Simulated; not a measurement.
Input and command of a calculation (plane waves; scalar-relativistic PAW potentials unless the input names others):

```yaml
crystal:
  lattice:
    - [0.0, 4.54325451, 4.54325451]
    - [4.54325451, 0.0, 4.54325451]
    - [4.54325451, 4.54325451, 0.0]
  atoms:
    - { symbol: Rb, position: [0.75, 0.75, 0.75] }
    - { symbol: Rb, position: [0.25, 0.25, 0.25] }
    - { symbol: "Y", position: [0.5, 0.5, 0.5] }
    - { symbol: Ag, position: [0.0, 0.0, 0.0] }
    - { symbol: F, position: [0.73699591, 0.26300409, 0.26300409] }
    - { symbol: F, position: [0.26300409, 0.26300409, 0.73699591] }
    - { symbol: F, position: [0.26300409, 0.73699591, 0.73699591] }
    - { symbol: F, position: [0.26300409, 0.73699591, 0.26300409] }
    - { symbol: F, position: [0.73699591, 0.26300409, 0.73699591] }
    - { symbol: F, position: [0.73699591, 0.73699591, 0.26300409] }
basis:
  ecutwfc: 420
kpoints:
  mp_grid: { grid: [4, 4, 4] }
hamiltonian:
  xc: PBE-sol
scf:
  occupations: { method: gaussian, width: 0.02 }
  max_iter: 75
output:
  forces: true
  eigenvalues: true
  stress: true
```

```bash
dft run input.yaml --threads 2 --pin off --max-ram 5120MiB --backend cpu --events-out ev --progress --plain --runs-dir out
```

Question: Will this input run?

Answer: The program refuses it, because of an unknown functional (hamiltonian.xc: "pbe" → "PBE-sol"; the functional meant is spelt pbesol). With the sound run's settings it is accepted.

Abridged log:
```
Error: YAML parse error: error: line 22 column 7: hamiltonian.xc: unknown variant `PBE-sol`, expected one of `lda`, `lda-pw`, `pw92`, `pbe`, `pbesol`, `rpbe`, `revpbe`, `blyp`, `pbe0`, `revpbe0`, `b3lyp`, `b3lyp5`, `hse06`, `wpbeh`, `hiss`, `lc_wpbe`, `cam_b3lyp`, `hf`, `r2scan`, `r2scanh`, `r2scan0`, `r2scan50`
  --> <input>:22:7
   |
20 |   mp_grid: { grid: [4, 4, 4] }
21 | hamiltonian:
22 |   xc: PBE-sol
   |       ^ hamiltonian.xc: unknown variant `PBE-sol`, expected one of `lda`, `lda-pw`, `pw92`, `pbe`, `pbesol`, `rpbe`, `revpbe`, `blyp`, `pbe0`, `revpbe0`, `b3lyp`, `b3lyp5`, `hse06`, `wpbeh`, `hiss`, `lc_wpbe`, `cam_b3lyp`, `hf`, `r2scan`, `r2scanh`, `r2scan0`, `r2scan50`
23 | scf:
24 |   occupations: { method: gaussian, width: 0.02 }
   |
```